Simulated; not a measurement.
The relaxed structure here is a generated cell of InSb: the first start was made by placing the elements on the sites of a structure type, and the end was not matched to a known phase here, so it may be hypothetical. Known forms of InSb include space group No. 216.

A relaxed structure of InSb. Space group P4₂/mmc (No. 131). Method: r2SCAN (plane waves to 500 eV, PAW, scalar-relativistic).

```cif
data_In2Sb2
_chemical_formula_sum 'In2 Sb2'
_space_group_name_H-M_alt 'P42/mmc'
_space_group_IT_number 131
_space_group_name_Hall '-P 4c 2'
_cell_length_a 4.25202
_cell_length_b 4.25202
_cell_length_c 7.92298
_cell_angle_alpha 90.000
_cell_angle_beta 90.000
_cell_angle_gamma 90.000
loop_
_atom_site_label
_atom_site_type_symbol
_atom_site_symmetry_multiplicity
_atom_site_Wyckoff_symbol
_atom_site_fract_x
_atom_site_fract_y
_atom_site_fract_z
_atom_site_occupancy
In1 In 2 c 0.00000 0.50000 0.00000 1
Sb1 Sb 2 e 0.00000 0.00000 0.25000 1
```

For InSb, the volume per atom is 35.81 Å³. The band gap is no gap (metallic) and the density of states at the Fermi level is about 0.70 states/eV/atom (0.05 eV Fermi–Dirac broadening, 11×11×6 k-mesh). The shortest distances is In–Sb 2.91 Å and the k-mesh comes out as 11×11×6.

Band energies at high-symmetry points (eV from the Fermi level; labels of this space group; no spin-orbit coupling), from −5 eV up to 3.3 eV:

```tsv
point	energies
Γ	-1.55 -1.55 -1.33 -1.19 0.45 0.45 2.00 2.89 2.89
X	-3.32 -1.59 -0.94 -0.01 0.81 0.84
M	-4.10 -2.86 -2.86 -0.56 0.54 0.54 0.97 1.16
Z	-4.87 -4.87 -1.17 -1.17 -0.44 -0.44 1.28 1.28
R	-3.97 -3.80 -3.02 -0.81 0.50 0.51 0.91 2.39
A	-3.10 -3.10 -2.00 -2.00 0.00 0.00 1.64 1.64
```

No spin polarisation in the result.

The run could not lose the symmetry of its start, so the end can be a saddle point.

All atoms sit on sites fixed by symmetry, so only the cell could relax.
